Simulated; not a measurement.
BaF$_{2}$ (fluorite), relaxed and computed with several functionals (plane waves, PAW). Much of their spread follows the volume that each gives.

```json
[
 {"functional": "PBEsol", "V (Å³/atom)": "19.27", "B₀ by P(V) fit (GPa)": "61.7"},
 {"functional": "PBE", "V (Å³/atom)": "20.31", "B₀ by P(V) fit (GPa)": "53.9"},
 {"functional": "r²SCAN", "V (Å³/atom)": "19.81", "B₀ by P(V) fit (GPa)": "61.0"},
 {"functional": "HSE06", "V (Å³/atom)": "19.93", "B₀ by P(V) fit (GPa)": "?"},
 {"functional": "LDA", "V (Å³/atom)": "18.40", "B₀ by P(V) fit (GPa)": "71.9"}
]
```

Problem. Fit a straight line to ln B₀ against ln V and predict the withheld value.

Solution. Least squares on the 4 shown rows: ln B₀ = -2.71 × ln V + (12.165), with a scatter of 2 %. For HSE06 this gives 57.7. The run itself gave 57.5, within the scatter.

All cells were relaxed under the symmetry of their starts (and spin orders); stability against distortions was not tested throughout. Scalar-relativistic: spin–orbit coupling is off unless named, which matters more the heavier the elements.

Potentials: the later of the program's two PAW sets.

The program is a plane-wave DFT code.
